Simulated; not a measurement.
Cr$_{2}$O$_{3}$ (corundum, space group No. 167) under volume change, plane-wave PAW PBE, shape and atoms relaxed at each volume.

```csv
V (Å³/atom),E − E(relaxed) (meV/atom),P (GPa),gap on the k-mesh (eV)
8.843,58.8,23.05,1.48
9.135,24.9,14.34,1.55
9.426,___,___,___
9.718,0.0,0.00,1.63
10.010,5.3,-5.74,1.61
10.301,20.4,-10.65,1.58
10.593,___,___,___
```

Q: Fill in the missing entries.

A: 
- 10.593, E − E(relaxed) (meV/atom): 43.7
- 10.593, P (GPa): -14.79
- 10.593, gap on the k-mesh (eV): 1.54
- 9.426, E − E(relaxed) (meV/atom): 6.0
- 9.426, P (GPa): 6.68
- 9.426, gap on the k-mesh (eV): 1.60

Q: What does a third-order Birch–Murnaghan fit give for V₀, B₀ and B′?

A: V₀ = 9.72 Å³/atom, B₀ = 204 GPa, B′ = 3.9.

Space group R-3c (corundum). The cell was relaxed with PBE under the symmetry of its start, as lowered by the spin order. Magnetic state: antiferromagnetic, chosen from 5 collinear starts compared on coarse meshes (ties went to the first, and starts can fall back to one state), not a proven ground state. Textbook magnetic order: antiferromagnetic. No Hubbard U is applied.

Potentials: the later of the program's two PAW sets.
